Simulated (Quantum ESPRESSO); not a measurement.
LiY(BH4)4, space group P-42m (No. 111):

```yaml
crystal:
  lattice:
    - [6.27920, 0.00000, 0.00000]
    - [0.00000, 6.27920, 0.00000]
    - [0.00000, 0.00000, 6.33325]
  atoms:
    - { symbol: Li, position: [0.00000, 0.00000, 0.50000] }
    - { symbol: Y, position: [0.50000, 0.50000, 0.50000] }
    - { symbol: B, position: [0.74462, 0.74462, 0.30937] }
    - { symbol: B, position: [0.74462, 0.25538, 0.69063] }
    - { symbol: B, position: [0.25538, 0.25538, 0.30937] }
    - { symbol: B, position: [0.25538, 0.74462, 0.69063] }
    - { symbol: H, position: [0.76097, 0.76097, 0.50367] }
    - { symbol: H, position: [0.76097, 0.23903, 0.49633] }
    - { symbol: H, position: [0.23903, 0.23903, 0.50367] }
    - { symbol: H, position: [0.23903, 0.76097, 0.49633] }
    - { symbol: H, position: [0.86331, 0.86331, 0.21562] }
    - { symbol: H, position: [0.86331, 0.13669, 0.78438] }
    - { symbol: H, position: [0.13669, 0.13669, 0.21562] }
    - { symbol: H, position: [0.13669, 0.86331, 0.78438] }
    - { symbol: H, position: [0.77626, 0.55607, 0.26475] }
    - { symbol: H, position: [0.55607, 0.22374, 0.73525] }
    - { symbol: H, position: [0.22374, 0.44393, 0.26475] }
    - { symbol: H, position: [0.44393, 0.77626, 0.73525] }
    - { symbol: H, position: [0.77626, 0.44393, 0.73525] }
    - { symbol: H, position: [0.55607, 0.77626, 0.26475] }
    - { symbol: H, position: [0.22374, 0.55607, 0.73525] }
    - { symbol: H, position: [0.44393, 0.22374, 0.26475] }
```
The cell was made here from a computed Materials Project entry: H15 and its equivalents moved by 0.04 Å along (-0.95, 0.09, -0.30), space group kept. The parent is LiY(BH4)4 in P-42m; whether this form has been observed was not checked. Stability against distortions was not tested. The layers lie 2.7 Å apart; this gap hangs on dispersion, and neither it nor the stacking was checked against the measured crystal. The run has no spin polarisation.

```
site  Wyckoff letter  site symmetry
----  --------------  -------------
Li                 c           -42m
Y                  b           -42m
B                  n              m
H1                 n              m
H2                 n              m
H3                 o              1
```

Cores are frozen. Against all-electron runs on small test molecules, this scheme's |Vzz| missed by +19 % on B, −3 to +1 % on H. Y had no test against all-electron runs.

Where does symmetry force the field gradient to vanish or to be axial, and what does PBE PAW (JTH datasets; density from pw.x of a modified build of Quantum ESPRESSO, gradients reconstructed from it by a script) give?


```tsv
site	by symmetry	Vzz (a.u.)	η_Q
Li	axial, η = 0 (an axis of order 3 or more)	under 0.02	–
Y	axial, η = 0 (an axis of order 3 or more)	0.501	0.00
B	η is free	-0.081	0.51
H1	η is free	0.157	0.35
H2	η is free	0.188	0.08
H3	η is free	0.166	0.19
```
